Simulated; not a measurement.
Is this Ga4SbAs stable against decomposition?

Level of theory: DFT PBE, scalar-relativistic, plane waves, PAW. Settings: cutoff 420 eV, Γ-centred meshes spaced at most about 0.3 Å⁻¹, and about 0.25 Å⁻¹ or finer for metals (2π included), Gaussian smearing. No spin polarisation.

Formation energies are uncorrected and refer to the elements' standard structures at the same level.

Temperature and zero-point effects are left out. Spin–orbit coupling, which can matter for Sb, is left out. The reference form of As is held partly by dispersion forces, which this level lacks.

The competitors are the elements and 8 reference phases of this chemical system (from databases or known types: Ga2SbAs, Ga3As, Ga3Sb, GaAs, GaSb, GaSb3, GaSbAs2, SbAs), relaxed at the same level; other known phases may be missing.

The candidate was reached from: HoCu4Pd type (F-43m).

```
Ga Sb As
1.0
     0.00000    3.98018    3.98018
     3.98018    0.00000    3.98018
     3.98018    3.98018    0.00000
Ga Sb As
4 1 1
Direct
  0.37458 0.37458 0.87627
  0.87627 0.37458 0.37458
  0.37458 0.37458 0.37458
  0.37458 0.87627 0.37458
  0.75000 0.75000 0.75000
  0.00000 0.00000 0.00000
```

The lowest competing mixture at this composition:

```tsv
phase	space group	source	share of atoms	ΔE_f (eV/atom)
Ga	-	element	0.3333	-0.0013
GaAs	F-43m (No. 216)	COD	0.3333	-0.352
GaSb	F-43m (No. 216)	COD	0.3333	-0.166
```

The lowest database cell of Ga (-0.0013) lies slightly below the reference, hence the non-zero entry.

Question: What are the hull's energy here, the candidate's formation energy and its margin?

Answer: The hull lies at -0.173 eV/atom, the weighted sum of the last column. The candidate has 0.218 eV/atom, which is 0.39 eV/atom above it. The candidate matches no cell in the subsets of the Crystallography Open Database and the Materials Project at hand. A phase this far over the hull is unlikely to be made.
